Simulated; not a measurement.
A run. Input:

Input:
```yaml
crystal:
  lattice:
    - [0.0, 2.860144706, 2.860144706]
    - [2.860144706, 0.0, 2.860144706]
    - [2.860144706, 2.860144706, 0.0]
  atoms:
    - { symbol: Pt, position: [0.0, 0.0, 0.0] }
    - { symbol: Pt, position: [0.25, 0.25, 0.25] }
kpoints:
  mp_grid: { grid: [12, 12, 12] }
  band_path:
    path:
      - [[0.0, 0.0, 0.0], [0.5, 0.0, 0.5], [0.625, 0.25, 0.625]]  # Γ-X-U
      - [[0.375, 0.375, 0.75], [0.0, 0.0, 0.0], [0.5, 0.5, 0.5], [0.5, 0.25, 0.75], [0.5, 0.0, 0.5]]  # K-Γ-L-W-X
    npoints: 18
hamiltonian:
  xc: r2scan
  pseudopotentials: { paw: { folder: ./paw }, kind: paw }
scf:
  n_extra_bands: 8
  convergence: { dr2_threshold: 0.0000000001 }
  occupations: { method: gaussian, width: 0.1 }
checkpoint: { write: metal.run }
output:
  forces: true
  stress: true
  eigenvalues: true
  cutoff_correction: 700 eV
  dos:
    e_range: [-15.0, 12.0]
    de: 0.05
    nscf_kmesh: { grid: [19, 19, 19] }
    projected: { site_lists: { cell: [Pt] } }
```

Output (shortened):

```
Pseudopotential: Pt, paw, valence charge 18
Functional definition: r2SCAN
Crystal: 2 atoms, lattice volume = 46.794 Å³
Basis set: ecut = 500 eV, 1243 PW (Γ), exchange–correlation on 120×120×120 points (64 copies of the dense FFT grid, shifted against one another)
Bands: 26, of which v1, the nominal top of the filled ones, is band 18 counted from 1 (17 counted from 0)
Symmetry: 48 space group operations
Space group: Fd-3m (ITA 227), of the structure as read, at distance tolerance 3.6e-5 Å
k-points: 72 of 1728
SCF iter   1: F=—  HF=-25074.468305 eV  |F-HF|=—  |Δ(HF+E_count)|=         —  Δρ=5.54e-2  dr2=1.43e0  dr2_τ=6.63e-2  ethr=3.10e-3  ⟨swp⟩=5.3  Hψ=7543  notcnv=0  defer=29
preconditioner: auto → LDOS
SCF iter   2: F=—  HF=-25074.308157 eV  |F-HF|=—  |Δ(HF+E_count)|=   1.60e-1  Δρ=2.98e-2  dr2=3.20e-1  dr2_τ=1.34e-1  ethr=3.10e-3  ⟨swp⟩=2.1  Hψ=3735  notcnv=0  defer=190
SCF iter   3: F=—  HF=-25074.262712 eV  |F-HF|=—  |Δ(HF+E_count)|=   4.54e-2  Δρ=6.39e-3  dr2=2.23e-2  dr2_τ=2.31e-3  ethr=8.89e-4  ⟨swp⟩=2.0  Hψ=3168  notcnv=0  defer=189
SCF iter   4: F=—  HF=-25074.260103 eV  |F-HF|=—  |Δ(HF+E_count)|=   2.61e-3  Δρ=1.11e-3  dr2=8.05e-4  dr2_τ=1.10e-5  ethr=6.20e-5  ⟨swp⟩=2.5  Hψ=2886  notcnv=0  defer=189
SCF iter   5: F=—  HF=-25074.260119 eV  |F-HF|=—  |Δ(HF+E_count)|=   1.66e-5  Δρ=1.28e-4  dr2=8.94e-6  dr2_τ=1.52e-7  ethr=2.24e-6  ⟨swp⟩=2.0  Hψ=2374  notcnv=0  defer=189
SCF iter   6: F=—  HF=-25074.260118 eV  |F-HF|=—  |Δ(HF+E_count)|=   1.13e-6  Δρ=7.83e-6  dr2=2.21e-8  dr2_τ=1.08e-9  ethr=2.48e-8  ⟨swp⟩=2.0  Hψ=2409  notcnv=0  defer=189
SCF iter   7: F=—  HF=-25074.260117 eV  |F-HF|=—  |Δ(HF+E_count)|=   1.73e-6  Δρ=1.04e-6  dr2=4.03e-10  dr2_τ=2.40e-11  ethr=6.15e-11  ⟨swp⟩=2.1  Hψ=2875  notcnv=0  defer=189
SCF iter   8: F=-25074.260117 eV  HF=-25074.260117 eV  |F-HF|=3.64e-12  |Δ(HF+E_count)|=  3.31e-10  Δρ=6.81e-8  dr2=1.31e-12  dr2_τ=1.68e-13  ethr=1.00e-12  ⟨swp⟩=9.4  Hψ=7969  notcnv=0
SCF 1 converged in 8 iterations: F = -25074.260117 eV  dr2 = 1.31e-12
NSCF: frozen V_eff on 110 k-points
NSCF: frozen V_eff on 220 k-points
SCF converged after 8 iterations
Free energy (F): -25074.260117 eV
Harris-Foulkes:  -25074.260117 eV  (|F-HF|=3.64e-12)
Internal energy: -25074.232088 eV  (E = F + TS)
E sigma→0 (E₀):  -25074.246102 eV
Entropy (-TS):   -0.028029 eV (-14.014 meV/atom)
Estimated correction to a cutoff of 700 eV: -0.003284 eV
Fermi energy:    13.004020 eV
--- Per-component energies (eV) ---
  E_band       = -653.039235
  E_kinetic    = 1192.693577
  E_local      = -4616.489258  (includes V_loc(G=0)·N_el)
  E_nonlocal   = 412.017012
  E_hartree    = 1790.170572
  E_xc         = -437.744949
  E_vxc        = -596.257941  (∫ρ·V_xc dr)
  E_paw        = -19020.928747  (= ΣΔE_a)
  E_vpaw       = -665.209880  (= ΣTr[D̂ρ^β])
  E_aug_tail   = 0.001519  (compensation charges beyond the density's cutoff)
  E_vtau       = 39.864656  (kinetic-family band-sum trace: ∫τ·v_τ [+ j·A + Jᵃ·Aᵃ] dr)
  E_ewald      = -4393.488579
  E_core_change = -0.463234  (= ΣΔE_core)
  E_smearing   = -0.028029  (= −TS)
  E_closure    = 0.000000  (closes the sum)
  Σ components = -25074.260117   (vs F -25074.260117, Δ=0.00e0)
  [band-id]    e_kinetic+e_local+e_nonlocal+2·e_hartree+e_vxc+e_vpaw+e_augmentation_tail+e_vtau = -653.039171   (vs E_band -653.039235, Δ=6.40e-5)
--- Forces (eV/Å), atoms counted from 1 ---
  atom   1  Pt     0.00000000     0.00000000     0.00000000
  atom   2  Pt     0.00000000     0.00000000     0.00000000
  max |Σ_I F_I| component: 5.55e-17 eV/Å
--- Stress (GPa, compression-positive) ---
        0.000059       0.000000       0.000000
        0.000000       0.000059       0.000000
        0.000000       0.000000       0.000059
  P = ⅓ Tr σ = 0.0001 GPa (0.001 kbar)
--- Band table (eV; the first three rows and the last of 72) ---
  k-point 0: bands = ["-87.6795", "-87.5613", "-41.3916", "-41.3916", "-41.3916", "-40.9419", "-40.9419", "-40.9419", "5.6236", "8.1490", "8.1490", "8.3572", "8.3572", "8.3572", "11.0247", "11.0247", "11.0247", "12.8677", "12.8677", "24.1137", "24.1246", …
  k-point 1: bands = ["-87.6780", "-87.5628", "-41.3946", "-41.3946", "-41.3900", "-40.9437", "-40.9387", "-40.9387", "5.7322", "8.0520", "8.0520", "8.3471", "8.4915", "8.4915", "10.9674", "11.0087", "11.0087", "12.8678", "12.8678", "22.8221", "23.9727", …
  k-point 2: bands = ["-87.6737", "-87.5671", "-41.4028", "-41.4028", "-41.3855", "-40.9490", "-40.9304", "-40.9304", "6.0419", "7.9563", "7.9563", "8.3211", "8.6746", "8.6746", "10.8350", "10.9903", "10.9903", "12.8584", "12.8584", "20.5497", "23.6485", …
  k-point 71: bands = ["-87.6205", "-87.6205", "-41.4762", "-41.4762", "-41.1689", "-41.1689", "-40.8565", "-40.8565", "7.5736", "7.5736", "8.3426", "8.3426", "9.7287", "9.7287", "10.0271", "10.0271", "13.2167", "13.2167", "14.2170", "14.2170", "16.2286", …
```

Cost: roughly 60 core-seconds on shared cores.

The start of the workflow was typed in or built on a structure type; neither database checked (COD, Materials Project) lists it. It is not the phase usual at ambient conditions (space group No. 225). Symmetry was held in the r²SCAN relaxation. At this level the phase is mechanically unstable. No spin polarisation was allowed. Spin–orbit coupling is left out wherever it is not named.

Potentials: the earlier of the program's two PAW sets. The files were generated under PBE; for other functionals the program regenerates the frozen cores, and for LDA and PBEsol the local potential too.

The program is a plane-wave DFT code.
